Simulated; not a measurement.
A run. Input:

Input:
```yaml
crystal:
  lattice:
    - [0.0, 3.89736009, 3.89736009]
    - [3.89736009, 0.0, 3.89736009]
    - [3.89736009, 3.89736009, 0.0]
  atoms:
    - { symbol: Ca, position: [0.0, 0.0, 0.0] }
    - { symbol: Au, position: [0.1259386377, 0.6246871208, 0.6246871208] }
    - { symbol: Au, position: [0.6246871208, 0.6246871208, 0.6246871208] }
    - { symbol: Au, position: [0.6246871208, 0.6246871208, 0.1259386377] }
    - { symbol: Au, position: [0.6246871208, 0.1259386377, 0.6246871208] }
    - { symbol: Au, position: [0.25, 0.25, 0.25] }
kpoints:
  mp_grid: { grid: [9, 9, 9] }
  band_path:
    path:
      - [[0.0, 0.0, 0.0], [0.5, 0.0, 0.5], [0.625, 0.25, 0.625]]  # Γ-X-U
      - [[0.375, 0.375, 0.75], [0.0, 0.0, 0.0], [0.5, 0.5, 0.5], [0.5, 0.25, 0.75], [0.5, 0.0, 0.5]]  # K-Γ-L-W-X
    npoints: 18
hamiltonian:
  xc: r2scan
  pseudopotentials: { kind: paw }
scf:
  n_extra_bands: 12
  convergence: { dr2_threshold: 0.0000000001 }
  occupations: { method: gaussian, width: 0.1 }
checkpoint: { write: metal.run }
output:
  forces: true
  stress: true
  eigenvalues: true
  cutoff_correction: 700 eV
  dos:
    e_range: [-15.0, 12.0]
    de: 0.05
    nscf_kmesh: { grid: [14, 14, 14] }
    projected: { site_lists: { cell: [Au, Ca] } }
```

Output (shortened):

```
Pseudopotential: Ca, paw, valence charge 10
Pseudopotential: Au, paw, valence charge 19
Functional definition: r2SCAN
Crystal: 6 atoms, lattice volume = 118.397 Å³
Basis set: ecut = 500 eV, 2975 PW (Γ), exchange–correlation on 180×180×180 points (64 copies of the dense FFT grid, shifted against one another)
Bands: 65, of which v1, the nominal top of the filled ones, is band 53 counted from 1 (52 counted from 0)
Symmetry: 24 space group operations
Space group: F-43m (ITA 216), of the structure as read, at distance tolerance 4.9e-5 Å
k-points: 35 of 729 (time reversal used)
SCF iter   1: F=—  HF=-67641.889718 eV  |F-HF|=—  |Δ(HF+E_count)|=         —  Δρ=1.44e-2  dr2=3.47e-1  dr2_τ=4.40e-2  ethr=1.77e-3  ⟨swp⟩=7.7  Hψ=9702  notcnv=0  defer=56
preconditioner: auto → Kerker (q_TF=auto, 2.674 Å⁻¹)
SCF iter   2: F=—  HF=-67641.874395 eV  |F-HF|=—  |Δ(HF+E_count)|=   1.53e-2  Δρ=5.53e-3  dr2=6.83e-2  dr2_τ=6.61e-3  ethr=3.30e-4  ⟨swp⟩=2.7  Hψ=3750  notcnv=0  defer=164
preconditioner: auto → Resta (q_TF=auto, 2.674 Å⁻¹)
SCF iter   3: F=—  HF=-67641.866687 eV  |F-HF|=—  |Δ(HF+E_count)|=   7.71e-3  Δρ=2.03e-3  dr2=1.01e-2  dr2_τ=3.06e-4  ethr=6.50e-5  ⟨swp⟩=2.3  Hψ=3254  notcnv=0  defer=164
SCF iter   4: F=—  HF=-67641.865667 eV  |F-HF|=—  |Δ(HF+E_count)|=   1.02e-3  Δρ=7.63e-4  dr2=6.28e-4  dr2_τ=4.98e-5  ethr=9.59e-6  ⟨swp⟩=2.0  Hψ=3064  notcnv=0  defer=164
SCF iter   5: F=—  HF=-67641.865608 eV  |F-HF|=—  |Δ(HF+E_count)|=   5.89e-5  Δρ=1.73e-4  dr2=5.30e-5  dr2_τ=7.99e-6  ethr=5.98e-7  ⟨swp⟩=2.0  Hψ=3149  notcnv=0  defer=164
SCF iter   6: F=—  HF=-67641.865610 eV  |F-HF|=—  |Δ(HF+E_count)|=   1.83e-6  Δρ=8.61e-5  dr2=9.46e-6  dr2_τ=1.76e-6  ethr=5.05e-8  ⟨swp⟩=2.0  Hψ=3807  notcnv=0  defer=164
SCF iter   7: F=—  HF=-67641.865778 eV  |F-HF|=—  |Δ(HF+E_count)|=   1.68e-4  Δρ=1.86e-5  dr2=2.67e-7  dr2_τ=3.16e-8  ethr=9.01e-9  ⟨swp⟩=2.0  Hψ=3966  notcnv=0  defer=164
SCF iter   8: F=—  HF=-67641.865778 eV  |F-HF|=—  |Δ(HF+E_count)|=   2.88e-7  Δρ=5.20e-6  dr2=3.43e-8  dr2_τ=2.71e-9  ethr=2.54e-10  ⟨swp⟩=2.0  Hψ=3138  notcnv=0  defer=164
SCF iter  10: F=-67641.865778 eV  HF=-67641.865778 eV  |F-HF|=4.37e-11  |Δ(HF+E_count)|=  4.07e-10  Δρ=1.24e-7  dr2=1.44e-11  dr2_τ=1.21e-12  ethr=1.00e-12  ⟨swp⟩=11.6  Hψ=10312  notcnv=0
SCF 1 converged in 10 iterations: F = -67641.865778 eV  dr2 = 1.44e-11
NSCF: frozen V_eff on 110 k-points
NSCF: frozen V_eff on 104 k-points
SCF converged after 10 iterations
Free energy (F): -67641.865778 eV
Harris-Foulkes:  -67641.865778 eV  (|F-HF|=4.37e-11)
Internal energy: -67641.859091 eV  (E = F + TS)
E sigma→0 (E₀):  -67641.862435 eV
Entropy (-TS):   -0.006687 eV (-1.115 meV/atom)
Estimated correction to a cutoff of 700 eV: -0.008334 eV
Fermi energy:    16.704233 eV
--- Per-component energies (eV) ---
  E_band       = -1582.290358
  E_kinetic    = 3305.025098
  E_local      = -11349.559618  (includes V_loc(G=0)·N_el)
  E_nonlocal   = 436.775476
  E_hartree    = 4787.507113
  E_xc         = -1228.833579
  E_vxc        = -1731.848703  (∫ρ·V_xc dr)
  E_paw        = -49517.582535  (= ΣΔE_a)
  E_vpaw       = -1935.588577  (= ΣTr[D̂ρ^β])
  E_aug_tail   = 0.003771  (compensation charges beyond the density's cutoff)
  E_vtau       = 117.887851  (kinetic-family band-sum trace: ∫τ·v_τ [+ j·A + Jᵃ·Aᵃ] dr)
  E_ewald      = -14074.092534
  E_core_change = -1.102284  (= ΣΔE_core)
  E_smearing   = -0.006687  (= −TS)
  E_closure    = 0.000000  (closes the sum)
  Σ components = -67641.865778   (vs F -67641.865778, Δ=0.00e0)
  [band-id]    e_kinetic+e_local+e_nonlocal+2·e_hartree+e_vxc+e_vpaw+e_augmentation_tail+e_vtau = -1582.290476   (vs E_band -1582.290358, Δ=-1.19e-4)
--- Forces (eV/Å), atoms counted from 1 ---
  atom   1  Ca     0.00000000     0.00000000     0.00000000
  atom   2  Au     0.00003552    -0.00003552    -0.00003552
  atom   3  Au     0.00003552     0.00003552     0.00003552
  atom   4  Au    -0.00003552    -0.00003552     0.00003552
  atom   5  Au    -0.00003552     0.00003552    -0.00003552
  atom   6  Au     0.00000000     0.00000000     0.00000000
  max |Σ_I F_I| component: 1.39e-17 eV/Å
--- Stress (GPa, compression-positive) ---
        0.000257       0.000000       0.000000
        0.000000       0.000257       0.000000
        0.000000       0.000000       0.000257
  P = ⅓ Tr σ = 0.0003 GPa (0.003 kbar)
--- Band table (eV; the first three rows and the last of 35) ---
  k-point 0: bands = ["-91.4278", "-91.4097", "-91.4097", "-91.4097", "-90.6537", "-42.5619", "-42.3580", "-42.3580", "-42.3580", "-42.2810", "-42.2810", "-42.1764", "-42.1764", "-42.1764", "-42.1660", "-42.1660", "-42.1660", "-41.5210", "-41.5210", …
  k-point 1: bands = ["-91.4274", "-91.4102", "-91.4097", "-91.4097", "-90.6537", "-42.5554", "-42.3572", "-42.3552", "-42.3552", "-42.2795", "-42.2795", "-42.1839", "-42.1781", "-42.1781", "-42.1686", "-42.1686", "-42.1660", "-41.5210", "-41.5210", …
  k-point 2: bands = ["-91.4263", "-91.4113", "-91.4097", "-91.4097", "-90.6537", "-42.5380", "-42.3545", "-42.3482", "-42.3482", "-42.2745", "-42.2745", "-42.2047", "-42.1874", "-42.1874", "-42.1717", "-42.1717", "-42.1660", "-41.5211", "-41.5210", …
  k-point 34: bands = ["-91.4200", "-91.4175", "-91.4098", "-91.4098", "-90.6537", "-42.4440", "-42.4083", "-42.3060", "-42.3041", "-42.2660", "-42.2566", "-42.2409", "-42.2314", "-42.2079", "-42.1913", "-42.1881", "-42.1855", "-41.5212", "-41.5210", …
```

Cost: very roughly 4 core-minutes on shared cores.

The workflow started from a Materials Project entry (that database holds measured and hypothetical structures alike); the Crystallography Open Database files this formula in space group No. 216, but the cells were not matched. Its standing as an ambient phase is unchecked. The r²SCAN relaxation kept the symmetry of its start; whether a distortion lowers the energy is not shown. Scalar-relativistic: spin–orbit coupling is off unless named, which matters more the heavier the elements.

Potentials: the later of the program's two PAW sets.

The program is a plane-wave DFT code.
